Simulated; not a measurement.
The relaxed structure here is a generated cell of Pb: the first start was made by placing the elements on the sites of a structure type, and the end was not matched to a known phase here, so it may be hypothetical. Known forms of Pb include space group No. 225.

A relaxed structure of Pb. The numbers are results of r2SCAN (plane waves to 500 eV, PAW, scalar-relativistic), not measurements.

```xyz
4
Lattice="4.8990 0.0000 0.0000 -2.4495 4.2426 0.0000 0.0000 0.0000 8.0766" Properties=species:S:1:pos:R:3 pbc="T T T"
Pb     0.0000     2.8284     0.5080
Pb     2.4495     1.4142     4.5463
Pb     2.4495     1.4142     7.5687
Pb     0.0000     2.8284     3.5303
```

Task: Determine the symmetry and give the standard cell with its independent sites.

Result: Space group P6₃/mmc (No. 194); a = 4.899 Å, b = 4.899 Å, c = 8.077 Å, α = 90.00°, β = 90.00°, γ = 120.00°

| atom | site | symmetry | x | y | z |
|---|---|---|---|---|---|
| Pb | 4f | 3m. | 0.3333 | 0.6667 | 0.0629 |

This is the AFLOW prototype A_hP4_194_f (as in C).

Task: Give the shortest distances between elements (the closest pairs, up to four, under 3.6 Å).

Result: Pb–Pb 3.01 Å.

```json
{
  "volume_per_atom": "41.97 Å³",
  "band_gap": "no gap (metallic)",
  "Density of states at the Fermi level": "about 0.24 states/eV/atom (0.05 eV Fermi–Dirac broadening, 11×11×6 k-mesh)"
}
```

No spin polarisation in the result.

The run could not lose the symmetry of its start: the end is stationary, and may be a saddle point rather than a minimum.
